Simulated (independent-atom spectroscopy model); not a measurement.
Electron backscattering and penetration of Li₃CuSbO₅

Material: Li₃CuSbO₅, density 4.766 g/cm³ (from a DFT-relaxed cell). Monte Carlo simulation with 6000 electron tracks, free-atom Dirac elastic cross sections and the Joy-Luo stopping power; no straggling, secondaries or channelling.

Beam tilt 0° from the normal.

```
beam (keV)  backscatter coefficient  mean exit energy / beam energy  depth holding 99 % of tracks (nm)  median deposition depth (nm)  radius holding 90 % of exits (nm)
         3                     0.25                            0.68                                 91                            30                                 45
        10                     0.26                            0.67                                620                           200                                340
        25                     0.27                            0.68                               2800                           900                               1600
```

Run: 1.0 s of CPU time on 1 thread of Intel(R) Xeon(R) Processor @ 2.60GHz (shared host), peak memory 0.87 GiB.
